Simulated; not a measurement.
CsCl (rock salt, Fm-3m), PBEsol in a plane-wave PAW code. The conduction-band minimum lies at Γ, with 1 equivalent valley. Second derivatives d²E/dk² of the lowest band at one valley (eV·Å²), along Cartesian directions:

```
direction  d²E/dk²
---------  -------
[100]        19.06
[010]        19.06
[001]        19.06
[110]        19.07
[101]        19.07
[011]        19.07
```

Find the principal effective masses, the density-of-states mass and the conductivity mass.

Off-diagonal terms follow from H_xy = H[110] − (H_xx + H_yy)/2, and m*/mₑ = 7.620 eV·Å² over each eigenvalue: 0.40, 0.40, 0.40. One valley's DOS mass (m₁m₂m₃)^(1/3) = 0.40, conductivity mass 3/(Σ 1/mᵢ) = 0.40 mₑ.

What effective density of states Nc follows at 300 K for parabolic valleys?

Nc = 2.509e19 × 1 × (0.40)^(3/2) ≈ 6.3e18 cm⁻³.

The workflow started from a Materials Project entry (that database holds measured and hypothetical structures alike); the Crystallography Open Database files this formula in space group No. 225, but the cells were not matched. It is not the phase usual at ambient conditions (space group No. 221). Symmetry was held in the PBEsol relaxation; its stability against distortions is not shown here. Scalar-relativistic: spin–orbit coupling is off unless named, which matters more the heavier the elements.

Potentials: the later of the program's two PAW sets.

Edges and masses are those of Kohn–Sham bands, whose gap is no quasiparticle gap.
